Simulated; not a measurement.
**TiO₂: Li interstitial**

Level of theory: DFT PBE+U, scalar-relativistic, plane waves, PAW. Settings: 420 eV cutoff, 2×2×2 k-mesh, Gaussian smearing of 0.01 eV, collinear spin, U_eff Ti 4.0 eV on d shells.

Host crystal, relaxed:

```cif
data_structure
_symmetry_space_group_name_H-M 'P 1'
_symmetry_Int_Tables_number 1
_cell_length_a 4.6404
_cell_length_b 4.6404
_cell_length_c 3.0061
_cell_angle_alpha 90.000
_cell_angle_beta 90.000
_cell_angle_gamma 90.000
_cell_volume 64.73
loop_
_atom_site_label
_atom_site_type_symbol
_atom_site_fract_x
_atom_site_fract_y
_atom_site_fract_z
_atom_site_occupancy
Ti1 Ti 0.50000 0.50000 0.00000 1
Ti2 Ti 0.00000 0.00000 0.50000 1
O1 O 0.69435 0.69435 0.50000 1
O2 O 0.80565 0.19435 0.00000 1
O3 O 0.19435 0.80565 0.00000 1
O4 O 0.30565 0.30565 0.50000 1
```

Supercell of 24 atoms, rows in host cell vectors: -1 1 0; 1 1 0; 0 -1 -2. Atoms relax at the host's cell, keeping the symmetry that the supercell leaves at the site. The cell is small, so energies carry finite-size errors of tenths of an eV. The host's Kohn–Sham gap is 2.26 eV.

With moments and this functional the run may sit in a state above the lowest one.

Defect: Li interstitial, charge 0.

Command:

```bash
dft run input.yaml --threads 4 --pin off --max-ram 10240MiB --backend cpu --events-out ev --progress --plain --runs-dir out
```

The input:

```yaml
crystal:
  lattice:
    - [-4.6403500624, 4.6403500624, 0.0]
    - [4.6403500624, 4.6403500624, 0.0]
    - [0.0, -4.6403500624, -6.0122253141]
  atoms:
    - { symbol: Ti, position: [0.25, 0.75, 0.5] }
    - { symbol: Ti, position: [0.0, 0.5, 0.0] }
    - { symbol: Ti, position: [0.75, 0.25, 0.5] }
    - { symbol: Ti, position: [0.5, 0.0, 0.0] }
    - { symbol: Ti, position: [0.625, 0.625, 0.25] }
    - { symbol: Ti, position: [0.375, 0.375, 0.75] }
    - { symbol: Ti, position: [0.125, 0.125, 0.25] }
    - { symbol: Ti, position: [0.875, 0.875, 0.75] }
    - { symbol: O, position: [0.125, 0.8193530345, 0.25] }
    - { symbol: O, position: [0.875, 0.5693530345, 0.75] }
    - { symbol: O, position: [0.625, 0.3193530345, 0.25] }
    - { symbol: O, position: [0.375, 0.0693530345, 0.75], spin: 0.2 }
    - { symbol: O, position: [0.9443530345, 0.75, 0.5] }
    - { symbol: O, position: [0.6943530345, 0.5, 0.0] }
    - { symbol: O, position: [0.4443530345, 0.25, 0.5] }
    - { symbol: O, position: [0.1943530345, 0.0, 0.0], spin: 0.2 }
    - { symbol: O, position: [0.5556469655, 0.75, 0.5] }
    - { symbol: O, position: [0.3056469655, 0.5, 0.0], spin: 0.2 }
    - { symbol: O, position: [0.0556469655, 0.25, 0.5] }
    - { symbol: O, position: [0.8056469655, 0.0, 0.0] }
    - { symbol: O, position: [0.125, 0.4306469655, 0.25] }
    - { symbol: O, position: [0.875, 0.1806469655, 0.75], spin: 0.2 }
    - { symbol: O, position: [0.625, 0.9306469655, 0.25] }
    - { symbol: O, position: [0.375, 0.6806469655, 0.75] }
    - { symbol: Li, position: [0.1875, 0.1875, 0.875], spin: 0.2 }
  host:
    lattice:
      - [4.6403500624, 0.0, 0.0]
      - [0.0, 4.6403500624, 0.0]
      - [0.0, 0.0, 3.0061126571]
    atoms:
      - { symbol: Ti, position: [0.5, 0.5, 0.0] }
      - { symbol: Ti, position: [0.0, 0.0, 0.5] }
      - { symbol: O, position: [0.6943530345, 0.6943530345, 0.5] }
      - { symbol: O, position: [0.8056469655, 0.1943530345, 0.0] }
      - { symbol: O, position: [0.1943530345, 0.8056469655, 0.0] }
      - { symbol: O, position: [0.3056469655, 0.3056469655, 0.5] }
basis:
  ecutwfc: 420
  xc_grid: 2
kpoints:
  mp_grid: { grid: [2, 2, 2], shift: [0.0, 0.0, 0.0] }
hamiltonian:
  xc: pbe
  hubbard: { sites: [{ species: Ti, l: d, u_eff: 4.0 }] }
scf:
  occupations: { method: gaussian, width: 0.01 }
output:
  forces: true
  stress: false
  eigenvalues: true
  populations: true
  charged_corrections: { defect_position: [0.1875, 0.1875, 0.875] }
  write_density: true
  write_potential: true
  elf: true
  volumetric_format: npy
magnetization:
  spin_polarized: true
relax:
  adjacent_minimum: "off"
  f_tol: 0.025
  max_steps: 45
```

From the output:

```
Warning: RAYON_NUM_THREADS=4 ignored (pool sized by the plan → 4); use --threads N
Crystal: 25 atoms, lattice volume = 258.921 Å³
Basis set: ecut = 420 eV, 5029 PW (Γ), exchange–correlation on 90×90×108 points (8 copies of the dense FFT grid, shifted against one another)
Bands: 123, of which v1, the nominal top of the filled ones, is band 98 counted from 1 (97 counted from 0)
Symmetry: 4 space group operations
Space group: I-4 (ITA 82), of the structure as read, at distance tolerance 6.4e-5 Å
k-points: 4 of 8
relax step   1: F+E_penalty+E_count = -29287.74795722 eV  Δ(F+E_penalty+E_count) = +0.000e0 eV  max|allowed force component| = 2.374e0 eV/Å  Δτ_max = 0.0000 Å
relax step   2: F+E_penalty+E_count = -29288.23463492 eV  Δ(F+E_penalty+E_count) = -4.867e-1 eV  max|allowed force component| = 8.998e-1 eV/Å  Δτ_max = 0.0671 Å
relax step   3: F+E_penalty+E_count = -29288.32272180 eV  Δ(F+E_penalty+E_count) = -8.809e-2 eV  max|allowed force component| = 1.998e-1 eV/Å  Δτ_max = 0.0420 Å
relax step   4: F+E_penalty+E_count = -29288.35761851 eV  Δ(F+E_penalty+E_count) = -3.490e-2 eV  max|allowed force component| = 9.236e-2 eV/Å  Δτ_max = 0.0270 Å
relax step   5: F+E_penalty+E_count = -29288.36278426 eV  Δ(F+E_penalty+E_count) = -5.166e-3 eV  max|allowed force component| = 1.375e-1 eV/Å  Δτ_max = 0.0411 Å
relax step   6: F+E_penalty+E_count = -29288.36680643 eV  Δ(F+E_penalty+E_count) = -4.022e-3 eV  max|allowed force component| = 1.077e-2 eV/Å  Δτ_max = 0.0089 Å
relax step   7: F+E_penalty+E_count = -29288.36680672 eV  Δ(F+E_penalty+E_count) = -2.894e-7 eV  max|allowed force component| = 1.091e-2 eV/Å  Δτ_max = 0.0000 Å
SCF converged after 4 iterations
Free energy (F): -29288.366807 eV
E sigma→0 (E₀):  -29288.366807 eV
Fermi energy:    11.403672 eV
```

The relaxation gained 0.62 eV in 7 steps. Time: 59 s on 4 threads of Intel(R) Xeon(R) 6975P-C (Granite Rapids), with other jobs on the host, peak memory 1.5 GiB.